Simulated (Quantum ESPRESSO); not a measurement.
# Electric field gradients in Cs2S

```yaml
crystal:
  lattice:
    - [5.84718, 0.00000, 0.00000]
    - [-2.92359, 5.06381, 0.00000]
    - [0.00000, 0.00000, 8.22350]
  atoms:
    - { symbol: Cs, position: [0.00000, 0.00000, 0.50000] }
    - { symbol: Cs, position: [0.00000, 0.00000, 0.00000] }
    - { symbol: Cs, position: [0.66667, 0.33333, 0.25000] }
    - { symbol: Cs, position: [0.33333, 0.66667, 0.75000] }
    - { symbol: S, position: [0.33333, 0.66667, 0.25000] }
    - { symbol: S, position: [0.66667, 0.33333, 0.75000] }
```
Geometry: a computed entry of the Materials Project; it was not checked against measured cells. It is Cs2S in P6₃/mmc; whether this form has been observed was not checked. Stability against distortions was not tested.

Computed: field gradients by the PAW reconstruction of the field gradient on a scalar-relativistic PBE ground state (a modified build of Quantum ESPRESSO, JTH datasets), 20 Ha, k-mesh 5×5×3 through Γ.

```csv
site,site symmetry,Vzz (a.u.),η_Q,∣C_Q∣ (MHz)
"Cs1 (atoms 1, 2)",-3m,0.649,0.00,0.52 (¹³³Cs)
"Cs2 (atoms 3, 4)",-6m2,0.610,0.00,0.49 (¹³³Cs)
"S (atoms 5, 6)",-6m2,0.150,0.00,2.39 (³³S)
```

Quadrupole moments taken as inputs (sizes, barn, from the tables of PySCF and pymatgen): ¹³³Cs 0.00343, ³³S 0.0678.

Convention: |Vzz| is the largest principal value, η_Q = (Vxx − Vyy)/Vzz, |C_Q| = |eQVzz/h|. Cores are frozen. Against all-electron runs on small test molecules, this scheme's |Vzz| missed by −3 % on S. Cs had no test against all-electron runs. Spin–orbit coupling is left out, a limit on Cs.
